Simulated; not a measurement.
### Question
Each is relaxed and computed with plane-wave PAW r²SCAN. Which is the only one with a gap?
A. FeSi2, P4/mmm (Fe on 1c, Si on 2g)
B. YSi2, P6/mmm (Y on 1a, Si on 2d)
C. YSiNO2, P4/mmm (Y on 1b, Si on 1c, N on 1d, O on 2f)
D. Y5Si2B8, P4/mbm (Pearson symbol tP30)

### Answer
C, YSiNO2, P4/mmm (Y on 1b, Si on 1c, N on 1d, O on 2f). YSiNO2: gap 2.08 eV (indirect); YSi2: metal; FeSi2: metal; Y5Si2B8: metal. Spin orders computed, not proven ground states: FeSi2, P4/mmm (Fe on 1c, Si on 2g) ferromagnetic. Typed or built starts, not in the databases checked: YSiNO2, P4/mmm (Y on 1b, Si on 1c, N on 1d, O on 2f). Relaxed far from the usual cell of the phase: YSi2, P6/mmm (Y on 1a, Si on 2d). Standing as an ambient phase not checked: FeSi2, P4/mmm (Fe on 1c, Si on 2g); Y5Si2B8, P4/mbm (Pearson symbol tP30). All cells were relaxed under the symmetry of their starts (and spin orders); stability against distortions was not tested throughout. Rows with no word on spin ran without spin polarisation. Spin–orbit coupling is left out wherever it is not named.

Potentials: the later of the program's two PAW sets.
